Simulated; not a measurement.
GaSb:
Space group P-6m2 (No. 187); a = 3.9033 Å, b = 3.9033 Å, c = 3.6015 Å, α = 90.00°, β = 90.00°, γ = 120.00°

```csv
atom,site,symmetry,x,y,z
Ga,1a,-6m2,0.0000,0.0000,0.0000
Sb,1f,-6m2,0.6667,0.3333,0.5000
```

Relaxed with PBEsol.

Decompose the optical modes at the zone centre into irreducible representations, and say which are infrared and Raman allowed.

Point group -6m2: Γ_opt = A2'' + E'. Infrared: A2'', E'. Raman: E'.

Assign frequencies (DFPT, the unnamed program at the PBEsol level (PAW)).

A2'' 110, E' 137 cm⁻¹.

The cell is a constructed one: a structure type filled with these elements; neither database checked (COD, Materials Project) lists it. It is not the phase usual at ambient conditions (space group No. 216). Symmetry was held in the PBEsol relaxation; whether a distortion lowers the energy is not shown. As this level gives no gap, phonon frequencies hold no LO–TO term and depend on the k-mesh and smearing (Fermi–Dirac, 0.1 eV here). Scalar-relativistic: spin–orbit coupling is off unless named, which matters more the heavier the elements.

Potentials: the earlier of the program's two PAW sets. The files were generated under PBE; for other functionals the program regenerates the frozen cores, and for LDA and PBEsol the local potential too.
